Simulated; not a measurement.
A run. Input:

Input:
```yaml
crystal:
  lattice:
    - [-3.025, 3.025, 3.025]
    - [3.025, -3.025, 3.025]
    - [3.025, 3.025, -3.025]
  atoms:
    - { symbol: Cs, position: [0.0, 0.0, 0.0] }
kpoints:
  mp_grid: { grid: [8, 8, 8] }
hamiltonian:
  xc: r2scan
  dispersion: d4
  pseudopotentials: { kind: paw }
scf:
  occupations: { method: gaussian, width: 0.1 }
relax:
  f_tol: 0.02
  max_steps: 150
  cell: {}
output: { eigenvalues: true }
```

Output (shortened):

```
Pseudopotential: Cs, paw, valence charge 9
Functional definition: r2SCAN
Crystal: 1 atoms, lattice volume = 110.723 Å³
Basis set: ecut = 500 eV, 2779 PW (Γ), exchange–correlation on 160×160×160 points (64 copies of the dense FFT grid, shifted against one another)
Bands: 9, of which v1, the nominal top of the filled ones, is band 5 counted from 1 (4 counted from 0)
Symmetry: 48 space group operations
Space group: Im-3m (ITA 229), of the structure as read, at distance tolerance 4.8e-5 Å
k-points: 29 of 512
SCF iter   1: F=—  HF=-5685.931392 eV  |F-HF|=—  |Δ(HF+E_count)|=         —  Δρ=2.08e-3  dr2=4.72e-3  dr2_τ=1.54e-4  ethr=1.77e-3  ⟨swp⟩=6.0  Hψ=2214  notcnv=0
preconditioner: auto → Kerker (q_TF=auto, 1.796 Å⁻¹)
SCF iter   2: F=—  HF=-5685.931870 eV  |F-HF|=—  |Δ(HF+E_count)|=   4.78e-4  Δρ=1.08e-3  dr2=1.24e-3  dr2_τ=8.16e-5  ethr=5.24e-5  ⟨swp⟩=2.2  Hψ=742  notcnv=0  defer=8
SCF iter   3: F=—  HF=-5685.932241 eV  |F-HF|=—  |Δ(HF+E_count)|=   3.71e-4  Δρ=2.01e-4  dr2=7.33e-5  dr2_τ=6.90e-6  ethr=1.38e-5  ⟨swp⟩=2.0  Hψ=430  notcnv=0  defer=8
SCF iter   4: F=—  HF=-5685.932316 eV  |F-HF|=—  |Δ(HF+E_count)|=   7.54e-5  Δρ=5.74e-5  dr2=8.52e-6  dr2_τ=2.43e-7  ethr=8.14e-7  ⟨swp⟩=2.0  Hψ=385  notcnv=0  defer=8
SCF iter   5: F=—  HF=-5685.932326 eV  |F-HF|=—  |Δ(HF+E_count)|=   9.49e-6  Δρ=8.03e-6  dr2=2.13e-7  dr2_τ=3.01e-9  ethr=9.47e-8  ⟨swp⟩=2.0  Hψ=358  notcnv=0  defer=8
SCF iter   6: F=-5685.932326 eV  HF=-5685.932326 eV  |F-HF|=7.26e-9  |Δ(HF+E_count)|=   9.17e-8  Δρ=1.89e-6  dr2=3.42e-9  dr2_τ=1.79e-10  ethr=1.11e-9  ⟨swp⟩=7.2  Hψ=1498  notcnv=0
SCF 1 converged in 6 iterations: F = -5685.932326 eV  dr2 = 3.42e-9
relax step   1: F+E_penalty+E_count = -5685.93232556 eV  Δ(F+E_penalty+E_count) = +0.000e0 eV  max|allowed force component| = 0.000e0 eV/Å  Δτ_max = 0.0000 Å  P = +0.219 GPa  Ω = 110.723 Å³  (6 SCF iters, dr2 threshold 1.00e-7 eV, accepted)
Crystal: 1 atoms, lattice volume = 111.561 Å³
Basis set: ecut = 500 eV, 2899 PW (Γ), exchange–correlation on 160×160×160 points (64 copies of the dense FFT grid, shifted against one another)
iter 1 solved again at ethr=1.09e-8 eV; its pass at ethr=3.10e-3 eV (dr2=9.82e-7 eV) is discarded
SCF iter   1: F=—  HF=-5685.932798 eV  |F-HF|=—  |Δ(HF+E_count)|=         —  Δρ=5.90e-5  dr2=7.27e-6  dr2_τ=3.05e-5  ethr=1.09e-8  ⟨swp⟩=3.0  Hψ=2564  notcnv=0
preconditioner: auto → Kerker (q_TF=auto, 1.793 Å⁻¹)
SCF iter   2: F=—  HF=-5685.933419 eV  |F-HF|=—  |Δ(HF+E_count)|=   6.21e-4  Δρ=1.01e-5  dr2=3.19e-7  dr2_τ=4.36e-8  ethr=1.09e-8  ⟨swp⟩=3.5  Hψ=541  notcnv=0
SCF iter   3: F=-5685.933420 eV  HF=-5685.933420 eV  |F-HF|=3.24e-8  |Δ(HF+E_count)|=   1.03e-6  Δρ=5.19e-6  dr2=9.58e-8  dr2_τ=1.44e-9  ethr=4.42e-10  ⟨swp⟩=8.2  Hψ=1604  notcnv=0
SCF 2 converged in 3 iterations: F = -5685.933420 eV  dr2 = 9.58e-8
relax step   2: F+E_penalty+E_count = -5685.93342005 eV  Δ(F+E_penalty+E_count) = -1.094e-3 eV  max|allowed force component| = 0.000e0 eV/Å  Δτ_max = 0.0000 Å  P = +0.200 GPa  Ω = 111.561 Å³  energy of the carried Pulay correction = -1.357e-6 eV  (3 SCF …
Crystal: 1 atoms, lattice volume = 121.378 Å³
Basis set: ecut = 500 eV, 3055 PW (Γ), exchange–correlation on 160×160×160 points (64 copies of the dense FFT grid, shifted against one another)
iter 1 solved again at ethr=1.01e-5 eV; its pass at ethr=3.10e-3 eV (dr2=9.12e-4 eV) is discarded
SCF iter   1: F=—  HF=-5685.860063 eV  |F-HF|=—  |Δ(HF+E_count)|=         —  Δρ=7.51e-4  dr2=1.22e-3  dr2_τ=3.85e-3  ethr=1.01e-5  ⟨swp⟩=2.1  Hψ=2662  notcnv=0
preconditioner: auto → Kerker (q_TF=auto, 1.768 Å⁻¹)
SCF iter   2: F=—  HF=-5685.939595 eV  |F-HF|=—  |Δ(HF+E_count)|=   7.95e-2  Δρ=9.86e-5  dr2=2.40e-5  dr2_τ=9.54e-6  ethr=1.01e-5  ⟨swp⟩=3.3  Hψ=615  notcnv=0
SCF iter   3: F=—  HF=-5685.939683 eV  |F-HF|=—  |Δ(HF+E_count)|=   8.83e-5  Δρ=6.21e-5  dr2=1.06e-5  dr2_τ=2.90e-7  ethr=2.61e-7  ⟨swp⟩=2.0  Hψ=395  notcnv=0
SCF iter   4: F=—  HF=-5685.939680 eV  |F-HF|=—  |Δ(HF+E_count)|=   2.57e-6  Δρ=1.94e-5  dr2=1.70e-6  dr2_τ=1.28e-8  ethr=1.15e-7  ⟨swp⟩=2.0  Hψ=395  notcnv=0
SCF iter   5: F=-5685.939683 eV  HF=-5685.939683 eV  |F-HF|=1.54e-8  |Δ(HF+E_count)|=   2.61e-6  Δρ=8.65e-6  dr2=9.44e-8  dr2_τ=5.32e-9  ethr=1.09e-9  ⟨swp⟩=6.1  Hψ=1745  notcnv=0
SCF 3 converged in 5 iterations: F = -5685.939683 eV  dr2 = 9.44e-8
relax step   3: F+E_penalty+E_count = -5685.93968284 eV  Δ(F+E_penalty+E_count) = -6.263e-3 eV  max|allowed force component| = 0.000e0 eV/Å  Δτ_max = 0.0000 Å  P = +0.016 GPa  Ω = 121.378 Å³  energy of the carried Pulay correction = -1.653e-5 eV  (5 SCF …
Crystal: 1 atoms, lattice volume = 122.299 Å³
Basis set: ecut = 500 eV, 3103 PW (Γ), exchange–correlation on 160×160×160 points (64 copies of the dense FFT grid, shifted against one another)
iter 1 solved again at ethr=1.01e-8 eV; its pass at ethr=3.10e-3 eV (dr2=9.09e-7 eV) is discarded
SCF iter   1: F=—  HF=-5685.939104 eV  |F-HF|=—  |Δ(HF+E_count)|=         —  Δρ=5.95e-5  dr2=7.47e-6  dr2_τ=3.03e-5  ethr=1.01e-8  ⟨swp⟩=3.0  Hψ=2559  notcnv=0
preconditioner: auto → Kerker (q_TF=auto, 1.766 Å⁻¹)
SCF iter   2: F=—  HF=-5685.939728 eV  |F-HF|=—  |Δ(HF+E_count)|=   6.24e-4  Δρ=1.07e-5  dr2=3.67e-7  dr2_τ=4.43e-8  ethr=1.01e-8  ⟨swp⟩=3.5  Hψ=541  notcnv=0
SCF iter   3: F=—  HF=-5685.939729 eV  |F-HF|=—  |Δ(HF+E_count)|=   7.42e-7  Δρ=5.29e-6  dr2=1.14e-7  dr2_τ=6.47e-10  ethr=1.59e-9  ⟨swp⟩=2.0  Hψ=395  notcnv=0
SCF iter   4: F=—  HF=-5685.939729 eV  |F-HF|=—  |Δ(HF+E_count)|=   6.07e-8  Δρ=2.23e-6  dr2=1.96e-8  dr2_τ=6.82e-11  ethr=4.96e-10  ⟨swp⟩=2.0  Hψ=387  notcnv=0
SCF iter   5: F=—  HF=-5685.939729 eV  |F-HF|=—  |Δ(HF+E_count)|=   8.82e-9  Δρ=9.08e-7  dr2=2.28e-9  dr2_τ=4.01e-11  ethr=8.48e-11  ⟨swp⟩=2.0  Hψ=395  notcnv=0
SCF iter   6: F=—  HF=-5685.939729 eV  |F-HF|=—  |Δ(HF+E_count)|=   3.60e-9  Δρ=4.23e-7  dr2=4.85e-10  dr2_τ=6.51e-12  ethr=9.91e-12  ⟨swp⟩=2.0  Hψ=366  notcnv=0
SCF iter   7: F=—  HF=-5685.939729 eV  |F-HF|=—  |Δ(HF+E_count)|=  3.05e-10  Δρ=1.65e-7  dr2=6.85e-11  dr2_τ=1.63e-12  ethr=2.10e-12  ⟨swp⟩=2.0  Hψ=394  notcnv=0
SCF iter   8: F=—  HF=-5685.939729 eV  |F-HF|=—  |Δ(HF+E_count)|=  9.09e-11  Δρ=1.02e-7  dr2=2.16e-11  dr2_τ=6.43e-13  ethr=1.00e-12  ⟨swp⟩=5.6  Hψ=925  notcnv=0
SCF iter   9: F=-5685.939729 eV  HF=-5685.939729 eV  |F-HF|=2.73e-12  |Δ(HF+E_count)|=  1.73e-11  Δρ=5.98e-8  dr2=7.29e-12  dr2_τ=2.10e-13  ethr=1.00e-12  ⟨swp⟩=5.4  Hψ=921  notcnv=0
SCF 4 converged in 9 iterations: F = -5685.939729 eV  dr2 = 7.29e-12
relax step   4: F+E_penalty+E_count = -5685.93972880 eV  Δ(F+E_penalty+E_count) = -4.596e-5 eV  max|allowed force component| = 0.000e0 eV/Å  Δτ_max = 0.0000 Å  P = +0.001 GPa  Ω = 122.299 Å³  energy of the carried Pulay correction = -1.789e-5 eV  (9 SCF iters, accepted)
Crystal: 1 atoms, lattice volume = 122.299 Å³
iter 1 solved again at ethr=8.80e-8 eV; its pass at ethr=3.10e-3 eV (dr2=7.92e-6 eV) is discarded
SCF iter   1: F=—  HF=-5685.939746 eV  |F-HF|=—  |Δ(HF+E_count)|=         —  Δρ=6.78e-6  dr2=5.28e-9  dr2_τ=1.26e-8  ethr=8.80e-8  ⟨swp⟩=3.3  Hψ=3131  notcnv=0
preconditioner: auto → Kerker (q_TF=auto, 1.766 Å⁻¹)
SCF iter   2: F=—  HF=-5685.939747 eV  |F-HF|=—  |Δ(HF+E_count)|=   3.87e-7  Δρ=3.53e-6  dr2=1.29e-9  dr2_τ=6.78e-9  ethr=5.87e-11  ⟨swp⟩=2.5  Hψ=417  notcnv=0
SCF iter   3: F=—  HF=-5685.939747 eV  |F-HF|=—  |Δ(HF+E_count)|=   8.41e-8  Δρ=2.72e-7  dr2=2.51e-11  dr2_τ=2.13e-11  ethr=1.43e-11  ⟨swp⟩=2.6  Hψ=420  notcnv=0
SCF iter   4: F=-5685.939747 eV  HF=-5685.939747 eV  |F-HF|=1.00e-11  |Δ(HF+E_count)|=  7.01e-10  Δρ=4.86e-8  dr2=3.90e-12  dr2_τ=6.91e-13  ethr=1.00e-12  ⟨swp⟩=7.6  Hψ=1333  notcnv=0
SCF 5 converged in 4 iterations: F = -5685.939747 eV  dr2 = 3.90e-12
relax step   5: F+E_penalty+E_count = -5685.93974687 eV  Δ(F+E_penalty+E_count) = -1.807e-5 eV  max|allowed force component| = 0.000e0 eV/Å  Δτ_max = 0.0000 Å  P = +0.001 GPa  Ω = 122.299 Å³  stress off target by 1.17e-3 GPa  SCF on the basis re-selected at …
basis re-selected at this cell: Δ(F+E_penalty+E_count) = -1.807e-5 eV, ΔP = +0.000 GPa vs the last step
SCF converged after 4 iterations
Stability not checked: this state was not tested for a lower state beside it, because too few of the mixer's solves of this state at the end of the SCF gave a …
Free energy (F): -5685.939747 eV
Harris-Foulkes:  -5685.939747 eV  (|F-HF|=1.00e-11)
Internal energy: -5685.930211 eV  (E = F + TS)
E sigma→0 (E₀):  -5685.934979 eV
Entropy (-TS):   -0.009536 eV (-9.536 meV/atom)
Fermi energy:    2.082399 eV
--- Per-component energies (eV) ---
  E_band       = -99.249875
  E_kinetic    = 140.765873
  E_local      = -404.237057  (includes V_loc(G=0)·N_el)
  E_nonlocal   = 29.264627
  E_hartree    = 141.756986
  E_xc         = -160.845532
  E_vxc        = -135.565774  (∫ρ·V_xc dr)
  E_paw        = -5093.304164  (= ΣΔE_a)
  E_vpaw       = -19.793987  (= ΣTr[D̂ρ^β])
  E_aug_tail   =  0.000000  (compensation charges beyond the density's cutoff)
  E_vtau       = 6.802460  (kinetic-family band-sum trace: ∫τ·v_τ [+ j·A + Jᵃ·Aᵃ] dr)
  E_ewald      = -339.364254
  E_disp       = -0.016568  (pairwise vdW)
  E_core_change = 0.049879  (= ΣΔE_core)
  E_smearing   = -0.009536  (= −TS)
  E_closure    = 0.000000  (closes the sum)
  Σ components = -5685.939747   (vs F -5685.939747, Δ=0.00e0)
  [band-id]    e_kinetic+e_local+e_nonlocal+2·e_hartree+e_vxc+e_vpaw+e_augmentation_tail+e_vtau = -99.249887   (vs E_band -99.249875, Δ=-1.20e-5)
--- Forces (eV/Å), atoms counted from 1 ---
  atom   1  Cs     0.00000000     0.00000000     0.00000000
  max |Σ_I F_I| component: 0.0 eV/Å
--- Stress (GPa, compression-positive) ---
        0.001168       0.000000       0.000000
        0.000000       0.001168       0.000000
        0.000000       0.000000       0.001168
  P = ⅓ Tr σ = 0.0012 GPa (0.012 kbar)
--- Band table (eV; the first three rows and the last of 29) ---
  k-point 0: bands = ["-22.7637", "-9.1518", "-9.1518", "-9.1518", "0.3418", "4.8327", "4.8327", "4.8327", "5.6716"]
  k-point 1: bands = ["-22.7629", "-9.1688", "-9.1572", "-9.1518", "0.5125", "4.6012", "4.6346", "4.9986", "5.4477"]
  k-point 2: bands = ["-22.7609", "-9.2093", "-9.1702", "-9.1520", "0.9911", "3.9237", "4.2779", "5.4856", "5.5244"]
  k-point 28: bands = ["-22.7540", "-9.2309", "-9.2309", "-9.2309", "2.7610", "2.7610", "5.1406", "5.1406", "5.1406"]
--- Relaxed structure (4 steps of the walk, 4 accepted, 1 SCFs on fresh bases) ---
  F+E_penalty+E_count = -5685.93974687 eV   max|allowed force component| = 0.000e0 eV/Å   (the final SCF, on the basis selected at the relaxed cell)
  cell:  # Å, volume = 122.2987 Å³
    - [-3.126947915550835, 3.126947915550835, 3.126947915550835]
    - [3.126947915550835, -3.126947915550835, 3.126947915550835]
    - [3.126947915550835, 3.126947915550835, -3.126947915550835]
  atoms:
    - { symbol: Cs, position: [0.0, 0.0, 0.0] }
```

Cost: around 23 core-seconds (rough) on shared cores.

The r²SCAN+D4 relaxation kept the symmetry of its start. The pairwise dispersion correction was not fitted to metals. Spin–orbit coupling is left out wherever it is not named.

Potentials: the later of the program's two PAW sets.

The program is a plane-wave DFT code.
